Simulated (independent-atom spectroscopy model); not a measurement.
## Electron backscattering and penetration of BaGdAuSe₃

Material: BaGdAuSe₃, density 7.682 g/cm³ (from a cell in the Crystallography Open Database). Monte Carlo simulation with 6000 electron tracks, free-atom Dirac elastic cross sections and the Joy-Luo stopping power; no straggling, secondaries or channelling.

Input settings:

```yaml
task: "sem"
elements: ["Ba", "Gd", "Au", "Se"]
counts: [1, 1, 1, 3]
density: 7.682   # g/cm^3
beam_energy: [3, 7, 50]   # keV
tilt: 60   # deg
```

Beam tilt 60° from the normal.

```tsv
beam (keV)	backscatter coefficient	mean exit energy / beam energy	depth holding 99 % of tracks (nm)	median deposition depth (nm)	radius holding 90 % of exits (nm)
3	0.55	0.76	67	15	38
7	0.57	0.79	230	55	130
50	0.61	0.83	5100	1400	2800
```

Run: 1.7 s of CPU time on 1 thread of Intel(R) Xeon(R) Processor @ 2.60GHz (shared host), peak memory 0.87 GiB.
